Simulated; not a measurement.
Sb:
```xyz
4
Lattice="-3.2898 3.2898 3.2898 3.2898 -3.2898 3.2898 3.2898 3.2898 -3.2898" Properties=species:S:1:pos:R:3 pbc="T T T"
Sb    -2.2803     2.2803     2.2803
Sb     2.2803    -2.2803     2.2803
Sb     2.2803     2.2803    -2.2803
Sb     1.0096     1.0096     1.0096
```

Relaxed with LDA. Special points in fractions of this cell's reciprocal vectors: Γ (0.000, 0.000, 0.000); H (0.500, -0.500, 0.500); N (0.000, 0.000, 0.500); P (0.250, 0.250, 0.250).

Problem. List the band energies nearest the valence-band maximum at these points for LDA (plane waves, PAW).

Solution. In eV from the valence-band maximum; about four levels below and three above (degenerate sets whole), none deeper than 8.9 eV; points with the same levels are listed once.

| k | below | above |
|---|---|---|
| Γ | -2.86 -2.86 -2.86 0.00 0.00 | 0.20 0.20 0.20 |
| H | -1.74 -0.51 -0.51 -0.51 | 1.80 1.80 1.80 |
| N | -1.36 -0.73 -0.26 -0.25 | 0.82 1.59 2.57 |
| P | -1.95 -1.95 -1.95 -0.63 -0.63 | 2.17 2.17 2.17 |

Space group I-43m. The start of the workflow was typed in or built on a structure type; neither database checked (COD, Materials Project) lists it. It is not the phase usual at ambient conditions (space group No. 166). Symmetry was held in the LDA relaxation; its stability against distortions is not shown here. A crystal of weakly bound molecules computed without a dispersion correction: the cell and the soft elastic constants depend strongly on that. Scalar-relativistic: spin–orbit coupling is off unless named, which matters more the heavier the elements.

Potentials: the earlier of the program's two PAW sets. The files were generated under PBE; for other functionals the program regenerates the frozen cores, and for LDA and PBEsol the local potential too.
